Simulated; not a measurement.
PbI₂ (space group R-3m)

```
CELL_PARAMETERS angstrom
      2.27616     1.31414     7.05574
     -2.27616     1.31414     7.05574
      0.00000    -2.62829     7.05574
ATOMIC_POSITIONS crystal
  Pb 0.00000 0.00000 0.00000
  I  0.75613 0.75613 0.75613
  I  0.24387 0.24387 0.24387
```

Grid over V/V₀ and (c/a)/(c/a)₀, subscript 0 meaning the relaxed cell; the conventional c axis lies along z; no internal relaxation.

Method: PBE-D3(BJ) (plane waves to 420 eV, PAW, scalar-relativistic). k mesh 9×9×9 (Γ-centred), Fermi-Dirac smearing 0.05 eV. Compression counts positive. As the atoms are clamped, bonds stretch with the cell, which overstates energies and stresses. PbI2 was relaxed with its symmetry unable to fall. Spin-orbit coupling is left out, though I and Pb are heavy.

At one point of the scan the stress tensor (GPa) is:

```
  -0.50     0.00     0.00
   0.00    -0.50     0.00
   0.00     0.00    -0.53
```

Task: Which point is it?
A. V/V₀ = 1.040, (c/a)/(c/a)₀ = 0.880
B. V/V₀ = 1.020, (c/a)/(c/a)₀ = 0.880
C. V/V₀ = 1.020, (c/a)/(c/a)₀ = 1.060
D. V/V₀ = 1.020, (c/a)/(c/a)₀ = 1.000

Result: D, V/V₀ = 1.020, (c/a)/(c/a)₀ = 1.000

(A scan under strain: stresses follow from slopes of the energy per volume, elastic moduli from its curvatures.)
